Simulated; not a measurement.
A starting guess for Hf₃N₄:

```
CELL_PARAMETERS angstrom
     -3.35050     3.35050     3.35050
      3.35050    -3.35050     3.35050
      3.35050     3.35050    -3.35050
ATOMIC_POSITIONS crystal
  Hf 0.25000 0.62500 0.37500
  Hf 0.37500 0.25000 0.62500
  Hf 0.75000 0.87500 0.12500
  Hf 0.12500 0.75000 0.87500
  Hf 0.62500 0.37500 0.25000
  Hf 0.87500 0.12500 0.75000
  N  0.12600 0.12600 0.12600
  N  0.87400 0.50000 0.00000
  N  0.50000 0.00000 0.37400
  N  0.00000 0.87400 0.50000
  N  0.37400 0.50000 0.00000
  N  0.62600 0.62600 0.62600
  N  0.00000 0.37400 0.50000
  N  0.50000 0.00000 0.87400
```

Q: What pressure and largest force component does r²SCAN (plane waves, PAW) find here?

A: 2.2 GPa and 0.08 eV/Å.

Q: Cell and atoms are relaxed under the start's symmetry. What changes?

A: The volume grows by 0.3 % and the energy changes by -1 meV/atom; space group I-43d. Structure at the end of this first relaxation, on a coarse k-mesh:
```
CELL_PARAMETERS angstrom
     -3.35400     3.35400     3.35400
      3.35400    -3.35400     3.35400
      3.35400     3.35400    -3.35400
ATOMIC_POSITIONS crystal
  Hf 0.25000 0.62500 0.37500
  Hf 0.37500 0.25000 0.62500
  Hf 0.75000 0.87500 0.12500
  Hf 0.12500 0.75000 0.87500
  Hf 0.62500 0.37500 0.25000
  Hf 0.87500 0.12500 0.75000
  N  0.12961 0.12961 0.12961
  N  0.87039 0.50000 0.00000
  N  0.50000 0.00000 0.37039
  N  0.00000 0.87039 0.50000
  N  0.37039 0.50000 0.00000
  N  0.62961 0.62961 0.62961
  N  0.00000 0.37039 0.50000
  N  0.50000 0.00000 0.87039
```

The r²SCAN relaxation kept the symmetry of its start. The run is not spin-polarised. Spin–orbit coupling is left out wherever it is not named.

Potentials: the later of the program's two PAW sets.
